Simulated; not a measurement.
Nb$_{2}$O$_{5}$ (C2/c), relaxed with PBEsol (plane waves, PAW): a = 12.7869 Å, b = 4.8864 Å, c = 5.5517 Å, α = γ = 90.00°, β = 104.35°.

* **gap (eV)**: 2.60
* **ΔH_f (eV/atom)**: -2.66
* **B₀ by P(V) fit (GPa)**: 105
* **electron conductivity mass (mₑ)**: 1.2

Question: The same phase is relaxed and computed with r²SCAN in the same code. What are the cell and these values now?

Answer: a = 12.7945 Å, b = 4.8931 Å, c = 5.5783 Å, α = 90.00°, β = 104.56°, γ = 90.00°.

gap (eV): 3.05
ΔH_f (eV/atom): -2.86
B₀ by P(V) fit (GPa): 111
electron conductivity mass (mₑ): 1.2

Standing as an ambient phase not checked: Nb2O5, C2/c (Nb on 8f, O on 8f, O on 4e, O on 8f). All cells were relaxed under the symmetry of their starts (and spin orders); stability against distortions was not tested throughout. Rows with no word on spin ran without spin polarisation. Spin–orbit coupling is left out wherever it is not named.

Potentials: the later of the program's two PAW sets.

The program is a plane-wave DFT code.

Formation energies count from the lowest solids of the elements computed at the same level, not from gases.
